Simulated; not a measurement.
Ba3Nb2ZnO9, one structure, two calculations

Cell: a computed structure from the Materials Project (it need not be an observed phase), atoms as given.

```xyz
15
Lattice="5.8714 0.0000 0.0000 -2.9357 5.0848 0.0000 0.0000 0.0000 7.2118" Properties=species:S:1:pos:R:3 pbc="T T T"
Ba    2.9357    1.6949    2.4120
Ba    0.0000    3.3899    4.7998
Ba    0.0000    0.0000    0.0000
Nb    0.0000    3.3899    1.2784
Nb    2.9357    1.6949    5.9334
Zn    0.0000    0.0000    3.6059
O     4.3567    0.8745    4.8716
O     2.9357    3.3357    4.8716
O     1.5147    0.8745    4.8716
O     1.4210    4.2103    2.3402
O     0.0000    1.7491    2.3402
O    -1.4210    4.2103    2.3402
O     2.9357    0.0000    0.0000
O    -1.4679    2.5424    0.0000
O     1.4679    2.5424    0.0000
```

Atom numbers follow the list; atoms alike are taken as one site, whose name carries the number of the first.

First run. All values are calculated (DFT, PBE, plane waves and PAW, scalar-relativistic, 420 eV cutoff, Γ-centred 5×5×3 k-points, Fermi–Dirac smearing 0.02 eV), not measured.

```json
{"site": "Ba1", "atom": "1", "V_zz (10²¹ V/m²)": "0.45", "η": "0.00"}
{"site": "Ba3", "atom": "3", "V_zz (10²¹ V/m²)": "-0.43", "η": "0.00"}
{"site": "Nb", "atom": "4", "V_zz (10²¹ V/m²)": "0.90", "η": "0.00"}
{"site": "Zn", "atom": "6", "V_zz (10²¹ V/m²)": "-0.39", "η": "0.00"}
{"site": "O7", "atom": "7", "V_zz (10²¹ V/m²)": "1.98", "η": "0.01"}
{"site": "O13", "atom": "13", "V_zz (10²¹ V/m²)": "2.11", "η": "0.06"}
```

Second run. The same atoms and settings, except that spin–orbit coupling is included (fully relativistic PAW files).

Problem. Given the first result, estimate the second.

Solution. 

| site | atom | V_zz | η | change of V_zz |
| --- | --- | --- | --- | --- |
| Ba1 | 1 | 0.45 | 0.00 | 0.00 |
| Ba3 | 3 | -0.42 | 0.00 | +0.01 |
| Nb | 4 | 0.90 | 0.00 | 0.00 |
| Zn | 6 | -0.39 | 0.00 | 0.00 |
| O7 | 7 | 1.98 | 0.01 | 0.00 |
| O13 | 13 | 2.11 | 0.06 | 0.00 |

No V_zz moves by more than 0.01.

For the first run: The largest force is 0.5 eV/Å, so the atoms aren't at the calculated equilibrium and relaxing them would move these values.
For the second run: The largest force is 0.5 eV/Å, so the atoms aren't at the calculated equilibrium and relaxing them would move these values.

Of two timed runs behind this (inputs of 15 atoms), the shorter took 30 s of wall time and the longer 4.6 min, on one thread of Arm Neoverse V1. Launch command: `dft run input.yaml --threads 1 --pin off --max-ram 2560MiB --backend cpu --events-out ev --progress --plain --runs-dir out`. The hosts were shared, so the times are rough. The program was a development build.
